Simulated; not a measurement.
CaF2:
```yaml
crystal:
  lattice:
    - [5.90341, 0.00000, 0.00000]
    - [0.00000, 3.56420, 0.00000]
    - [0.00000, 0.00000, 6.95220]
  atoms:
    - { symbol: Ca, position: [0.25052, 0.25000, 0.89165] }
    - { symbol: Ca, position: [0.74948, 0.75000, 0.10835] }
    - { symbol: Ca, position: [0.24948, 0.75000, 0.39165] }
    - { symbol: Ca, position: [0.75052, 0.25000, 0.60835] }
    - { symbol: F, position: [0.48171, 0.25000, 0.16272] }
    - { symbol: F, position: [0.51829, 0.75000, 0.83728] }
    - { symbol: F, position: [0.01829, 0.75000, 0.66272] }
    - { symbol: F, position: [0.98171, 0.25000, 0.33728] }
    - { symbol: F, position: [0.64204, 0.75000, 0.42429] }
    - { symbol: F, position: [0.35796, 0.25000, 0.57571] }
    - { symbol: F, position: [0.85796, 0.25000, 0.92429] }
    - { symbol: F, position: [0.14204, 0.75000, 0.07571] }
```

Relaxed with PBEsol. Independent-particle spectrum: no excitons, no local fields, no scissors shift; 0.1 eV broadening; ε₁ of the summed bands alone.

Problem. Tabulate the dielectric function from the unnamed program at the PBEsol level (PAW).

Solution. 

```csv
E (eV),ε₁ xx,ε₂ xx,ε₁ yy,ε₂ yy,ε₁ zz,ε₂ zz
0.0,2.31,0.00,2.30,0.00,2.32,0.00
0.5,2.31,0.00,2.30,0.00,2.32,0.00
1.0,2.32,0.00,2.31,0.00,2.33,0.00
1.5,2.33,0.00,2.32,0.00,2.34,0.00
2.0,2.35,0.00,2.34,0.00,2.36,0.00
2.5,2.37,0.00,2.36,0.00,2.38,0.00
3.0,2.40,0.00,2.39,0.00,2.41,0.00
3.5,2.43,0.00,2.42,0.00,2.44,0.00
4.0,2.48,0.00,2.46,0.00,2.49,0.00
4.5,2.53,0.00,2.52,0.00,2.54,0.00
5.0,2.60,0.00,2.59,0.00,2.61,0.00
5.5,2.68,0.00,2.67,0.00,2.70,0.00
6.0,2.79,0.00,2.78,0.00,2.81,0.00
6.5,2.94,0.00,2.92,0.00,2.95,0.00
7.0,3.14,0.00,3.12,0.00,3.16,0.00
7.5,3.46,0.00,3.43,0.00,3.49,0.00
8.0,4.02,0.26,3.94,0.27,3.96,0.30
8.5,4.61,0.58,4.41,0.53,4.47,0.55
9.0,5.51,2.28,5.71,1.63,5.31,1.93
9.5,4.22,3.60,4.36,3.22,3.28,4.30
10.0,2.25,4.16,3.88,4.03,3.67,3.14
10.5,2.12,4.28,1.59,4.82,1.67,5.03
11.0,0.82,4.41,1.13,4.94,1.31,4.41
11.5,-0.37,3.32,-0.90,3.61,-0.07,3.60
12.0,-0.36,2.51,-0.68,2.24,-0.34,2.58
```

Problem. From ε at 8.0 eV (xx: 4.02 + 0.26i), find n, k, the normal reflectivity and the absorption coefficient.

Solution. n = 2.01, k = 0.065, R = 11 %, α = 2kE/ħc = 53000 cm⁻¹.

With all bands, ε∞ without local fields is 2.57 (xx), 2.57 (yy), 2.58 (zz). DFPT, with local fields, gives 2.48 (xx), 2.48 (yy), 2.48 (zz).

Space group Pnma. The first step of the workflow began from a Materials Project structure, measured or hypothetical; the Crystallography Open Database copy checked does not list it. It is not the phase usual at ambient conditions (space group No. 225). The PBEsol relaxation kept the symmetry of its start; of distortions, only those at the zone centre were tested.

Potentials: the earlier of the program's two PAW sets. The files were generated under PBE; for other functionals the program regenerates the frozen cores, and for LDA and PBEsol the local potential too.
